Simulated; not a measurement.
C:
```yaml
crystal:
  lattice:
    - [3.92066, 0.00000, 0.00000]
    - [0.00000, 3.92066, 0.00000]
    - [0.00000, 0.00000, 3.92066]
  atoms:
    - { symbol: C, position: [0.25000, 0.00000, 0.50000] }
    - { symbol: C, position: [0.75000, 0.00000, 0.50000] }
    - { symbol: C, position: [0.00000, 0.50000, 0.25000] }
    - { symbol: C, position: [0.00000, 0.50000, 0.75000] }
    - { symbol: C, position: [0.50000, 0.25000, 0.00000] }
    - { symbol: C, position: [0.50000, 0.75000, 0.00000] }
    - { symbol: C, position: [0.00000, 0.00000, 0.00000] }
    - { symbol: C, position: [0.50000, 0.50000, 0.50000] }
```

Relaxed with PBE+D3(BJ). Special points in fractions of this cell's reciprocal vectors: Γ (0.000, 0.000, 0.000); X (0.000, 0.500, 0.000); M (0.500, 0.500, 0.000); R (0.500, 0.500, 0.500).

**Question.** List the band energies nearest the Fermi level at these points for PBE+D3(BJ) in a plane-wave PAW code.

**Answer.** In eV from the Fermi level; about four levels below and three above (degenerate sets whole), none deeper than 8.9 eV; points with the same levels are listed once.

```csv
k,below,above
Γ,-0.84 -0.84 -0.84 -0.58,2.85 2.85 2.85
X,-1.05 -1.05 -0.19 -0.19,0.70 0.70 2.62 2.62
M,-5.91 -5.91 -4.67 -0.54 -0.37,0.41 0.41 0.55 0.55
R,–,0.38 0.38 0.38 0.38 0.38 0.38
```

Space group Pm-3n (A15 (β-W type)). A made-up cell: these elements were put on the sites of a structure type; neither database checked (COD, Materials Project) lists it. It is not the phase usual at ambient conditions (space group No. 194, 227). The cell was relaxed with PBE+D3(BJ) under the symmetry of its start; whether a distortion lowers the energy is not shown.

Potentials: the earlier of the program's two PAW sets.
